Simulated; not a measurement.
A starting guess for EuTiS₂:

```yaml
crystal:
  lattice:
    - [3.42000, 0.00000, 0.00000]
    - [-1.71000, 2.96181, 0.00000]
    - [0.00000, 0.00000, 7.12777]
  atoms:
    - { symbol: S, position: [0.66667, 0.33333, 0.80371] }
    - { symbol: Ti, position: [0.00000, 0.00000, 0.00000] }
    - { symbol: S, position: [0.33333, 0.66667, 0.19629] }
    - { symbol: Eu, position: [0.00000, 0.00000, 0.50000], spin: 7.0 }
```

What pressure and largest force component does the unnamed program at the PBE+D3(BJ) level (PAW) find here?

4.0 GPa and 1.16 eV/Å.

Cell and atoms are relaxed under the start's symmetry. What changes?

The volume grows by 3.4 % and the energy changes by -50 meV/atom; space group P-3m1. Structure at the end of this first relaxation, on a coarse k-mesh:
```yaml
crystal:
  lattice:
    - [3.56554, 0.00000, 0.00000]
    - [-1.78277, 3.08785, 0.00000]
    - [0.00000, 0.00000, 6.77932]
  atoms:
    - { symbol: S, position: [0.66667, 0.33333, 0.78936] }
    - { symbol: Ti, position: [0.00000, 0.00000, 0.00000] }
    - { symbol: S, position: [0.33333, 0.66667, 0.21064] }
    - { symbol: Eu, position: [0.00000, 0.00000, 0.50000] }
```

A made-up cell: these elements were put on the sites of a structure type; neither database checked (COD, Materials Project) lists it. Whether it is the stable phase at ambient conditions was not checked. The cell was relaxed with PBE+D3(BJ) under the symmetry of its start; its stability against distortions is not shown here. The runs shown start from the moments given; the last run of the workflow is ferromagnetic, chosen from 4 collinear starts compared on coarse meshes (ties went to the first, and starts can fall back to one state), not a proven ground state. Caveat: open 4f shells can settle in a state that is not the lowest. No Hubbard U is applied. Scalar-relativistic: spin–orbit coupling is off unless named, which matters more the heavier the elements.

Potentials: the later of the program's two PAW sets.
